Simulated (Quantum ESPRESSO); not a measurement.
Field gradients of ScTa(PbO3)2 from the PAW reconstruction of the field gradient on a scalar-relativistic PBE ground state (a modified build of Quantum ESPRESSO, JTH datasets). The input of pw.x:

```
&CONTROL
  calculation = 'scf'
  prefix = 'x'
  pseudo_dir = './pseudo'
  outdir = './out'
  tprnfor = .true.
/
&SYSTEM
  ibrav = 0
  nat = 10
  ntyp = 4
  ecutwfc = 45
  ecutrho = 180
  occupations = 'fixed'
  nbnd = 48
/
&ELECTRONS
  conv_thr = 1e-11
/
ATOMIC_SPECIES
Sc 44.956 Sc.GGA_PBE-JTH.UPF
Ta 180.948 Ta.GGA_PBE-JTH.UPF
Pb 207.200 Pb.GGA_PBE-JTH.UPF
O 15.999 O.GGA_PBE-JTH.UPF
CELL_PARAMETERS angstrom
    0.000000000000     4.105255000000     4.105255000000
    4.105255000000     0.000000000000     4.105255000000
    4.105255000000     4.105255000000     0.000000000000
ATOMIC_POSITIONS crystal
Sc     0.000000000000     0.000000000000     0.000000000000
Ta     0.500000000000     0.500000000000     0.500000000000
Pb     0.250000000000     0.250000000000     0.250000000000
Pb     0.750000000000     0.750000000000     0.750000000000
O      0.256180000000     0.256180000000     0.743820000000
O      0.743820000000     0.743820000000     0.256180000000
O      0.743820000000     0.256180000000     0.256180000000
O      0.256180000000     0.743820000000     0.743820000000
O      0.256180000000     0.743820000000     0.256180000000
O      0.743820000000     0.256180000000     0.743820000000
K_POINTS automatic
5 5 5 0 0 0
```
The geometry is a computed Materials Project entry, not a measured one. It is ScTa(PbO3)2 in Fm-3m; whether this form has been observed was not checked. Stability against distortions was not tested. Forces on the atoms reach 0.10 eV/Å at this level. The run has no spin polarisation.

Vzz is the sum of three terms, each taken along its main axis: the smooth valence density, the ions (nucleus and frozen core) with the augmentation charges of all other spheres, and the all-electron minus smooth density in the atom's own sphere. The split hangs on the datasets.  Cores are frozen. Against all-electron runs on small test molecules, this scheme's |Vzz| missed by −2 to +6 % on O.

```csv
site,smooth valence density,ions and other spheres,own sphere,Vzz (a.u.)
"O (atoms 5, 6, 7, 8, 9, 10)",-0.484,0.461,?,?
```

Question: Fill in the missing entries.

Answer: 
- O (atoms 5, 6, 7, 8, 9, 10), own sphere: -0.127
- O (atoms 5, 6, 7, 8, 9, 10), Vzz (a.u.): -0.150
